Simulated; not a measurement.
## Notes on BaCdAsF

```yaml
crystal:
  lattice:
    - [4.46262, 0.00000, 0.00000]
    - [0.00000, 4.46262, 0.00000]
    - [0.00000, 0.00000, 9.49203]
  atoms:
    - { symbol: Ba, position: [0.25000, 0.25000, 0.35865] }
    - { symbol: Ba, position: [0.75000, 0.75000, 0.64135] }
    - { symbol: Cd, position: [0.25000, 0.75000, 0.00000] }
    - { symbol: Cd, position: [0.75000, 0.25000, 0.00000] }
    - { symbol: As, position: [0.25000, 0.25000, 0.81486] }
    - { symbol: As, position: [0.75000, 0.75000, 0.18514] }
    - { symbol: F, position: [0.25000, 0.75000, 0.50000] }
    - { symbol: F, position: [0.75000, 0.25000, 0.50000] }
```

The numbers come from plane-wave PAW DFT: r2SCAN, no spin polarisation, 500 eV, 6×6×4 Γ-centred k points, fermi-dirac occupations (width 0.0352 eV). Nothing was relaxed.

**Question.** What is the band gap?

**Answer.** The gap is 1.43 eV, direct at the points sampled. A semilocal functional usually gives too small a gap.

**Question.** Is it stable against the elements?

**Answer.** -2.08 eV an atom against the elements' usual phases (free molecules for gases, crystals otherwise, with no correction for O₂ or N₂), so it is bound against them; other compounds may still compete. Relaxing would lower it.

**Question.** Which atom feels the largest force, and which way?

**Answer.** The largest is on Ba1 (and as large on other atoms): 0.73 eV/Å, components (0.00, 0.00, -0.73). It makes 121° with the line to a nearest neighbour, F7 at 2.60 Å.

**Question.** Give the Bader charges.

**Answer.** Bader charges in e: Ba +1.57, Cd +0.44, As -1.15, F -0.86. In the mean Ba gives up most and As takes most.

Origin: a known structure type with other elements, at an estimated volume, so it need not be a known compound.

The run behind this (8 atoms in its input) took 2 min of wall time on one thread of Arm Neoverse V2, with a peak memory of 1.1 GiB. The command was `dft run input.yaml --threads 1 --pin off --max-ram 2560MiB --backend cpu --events-out ev --progress --plain --runs-dir out`. The host was shared with other jobs. The program was a development build.
